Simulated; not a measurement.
A geometry of AlFe away from equilibrium: step 15 of the relaxation of a generated cell, AlFe placed in the AFLOW prototype AB_hP6_154_a_b (B9, as in HgS). Calculation: PBEsol (plane waves to 420 eV, PAW, scalar-relativistic). Γ-centred k-mesh 11×11×5 on the run's cell (coarser than for final values), Fermi–Dirac smearing 0.05 eV.

```xyz
6
Lattice="3.9121 0.0000 0.0000 -1.9561 3.3880 0.0000 0.0000 0.0000 4.9986" Properties=species:S:1:pos:R:3:forces:R:3 pbc="T T T" free_energy=-14922.151 pressure_GPa=9.2
Al     2.6081     0.0000     3.3324    0.0000    0.0000    0.0000
Al    -1.3040     2.2587     1.6662    0.0000    0.0000    0.0000
Al     0.6520     1.1293     0.0000    0.0000    0.0000    0.0000
Fe     2.6081     0.0000     0.8331    0.0000    0.0000    0.0000
Fe    -1.3040     2.2587     4.1655    0.0000    0.0000    0.0000
Fe     0.6520     1.1293     2.4993    0.0000    0.0000    0.0000
```

Positions in Å, forces in eV/Å, free energy of the cell in eV (comparable only within this code, potentials and settings). Largest force: all forces are below 0.005 eV/Å; the geometry lies 0.03 eV/atom above the end of its relaxation.

Spin-polarised start, with parallel moments on Fe.

Spin state reached: ferromagnetic (net 0.34 μB/atom), from parallel starting moments; other spin orders were not run from this start.

The run could not lose the symmetry of its start.
